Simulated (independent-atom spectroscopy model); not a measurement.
# X-ray reflectivity of IrO₂ / NbN / GaN

Model calculation of the specular X-ray reflectivity by Parratt recursion with Névot-Croce roughness and Henke factors; no beam divergence or background; θ is the grazing angle of incidence, not 2θ. Photon energy 10000 eV; layers from the top.

```csv
layer,density (g/cm³),thickness (nm),roughness of its top (nm)
IrO₂,11.21,6.28,0.42
NbN,7.46,2.53,0.56
GaN,6.15,substrate,0.53
```

(θ (°), log₁₀ R): (0.100, -0.02), (0.150, -0.02), (0.200, -0.04), (0.250, -0.06), (0.300, -0.24), (0.350, -0.46), (0.400, -0.76), (0.450, -1.15), (0.500, -1.58), (0.550, -1.99), (0.600, -2.24), (0.650, -2.36), (0.700, -2.47), (0.750, -2.60), (0.800, -2.74), (0.850, -2.86), (0.900, -2.93), (0.950, -2.99), (1.000, -3.08), (1.050, -3.22), (1.100, -3.41), (1.150, -3.67), (1.200, -3.92), (1.250, -4.03), (1.300, -3.98), (1.350, -3.91), (1.400, -3.90), (1.450, -3.96), (1.500, -4.08), (1.550, -4.27), (1.600, -4.50), (1.650, -4.72), (1.700, -4.83), (1.750, -4.84), (1.800, -4.83), (1.850, -4.86), (1.900, -4.93), (1.950, -5.04), (2.000, -5.16), (2.050, -5.28), (2.100, -5.38), (2.150, -5.46), (2.200, -5.55), (2.250, -5.65), (2.300, -5.77), (2.350, -5.90), (2.400, -6.01), (2.450, -6.08), (2.500, -6.12), (2.550, -6.17)

The reflectivity stays below one half from 0.35° on. Away from its ends the grid shows 1 minimum deeper than 0.02 in log₁₀ R, and log₁₀ R is -6.2 at 2.55°.
